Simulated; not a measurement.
# Is this Fe4Pt stable against decomposition?

Level of theory: DFT PBE, scalar-relativistic, plane waves, PAW. All cells share a 420 eV cutoff and Γ-centred k meshes spaced at most about 0.3 Å⁻¹ (about 0.25 or finer for metals, 2π included). Spin is collinear.

Energies over the elements count from the elements' standard structures at the same level, with no fitted energy shifts.

These are static total energies at zero pressure. Spin–orbit coupling, which can matter for Pt, is left out. The magnetic state reached may not be the lowest.

The competitors are the elements and 4 reference phases of this chemical system (from databases or known types: Fe2Pt, Fe3Pt, FePt, FePt3), relaxed at the same level; other known phases may be missing.

The candidate was reached from: Fe and Pt ordered on hcp sites.

```
Fe Pt
1.0
     2.64389    0.00000    0.00000
    -1.32194    2.28967    0.00000
     0.00000    0.00000   21.55641
Fe Pt
8 2
Direct
  0.66667 0.33333 0.14624
  0.66667 0.33333 0.35376
  0.66667 0.33333 0.54876
  0.66667 0.33333 0.95124
  0.33333 0.66667 0.04876
  0.33333 0.66667 0.45124
  0.33333 0.66667 0.64624
  0.33333 0.66667 0.85376
  0.66667 0.33333 0.75000
  0.33333 0.66667 0.25000
```

Problem. Where does it stand against these competitors?

Solution. Not stable. Its formation energy is 0.122 eV/atom. The lowest competing mixture at this composition is this:

| phase | space group | source | share of atoms | ΔE_f (eV/atom) |
| --- | --- | --- | --- | --- |
| Fe | - | element | 0.6000 | -0.0002 |
| FePt | P4/mmm (No. 123) | COD | 0.4000 | -0.229 |

The lowest database cell of Fe (-0.0002) lies slightly below the reference, hence the non-zero entry.

The mixture lies at -0.092 eV/atom, and the candidate lies 0.21 eV/atom above it. The candidate matches no cell in the subsets of the Crystallography Open Database and the Materials Project at hand. A phase this far over the hull is unlikely to be made. It carries parallel moments up to 2.7 μB.
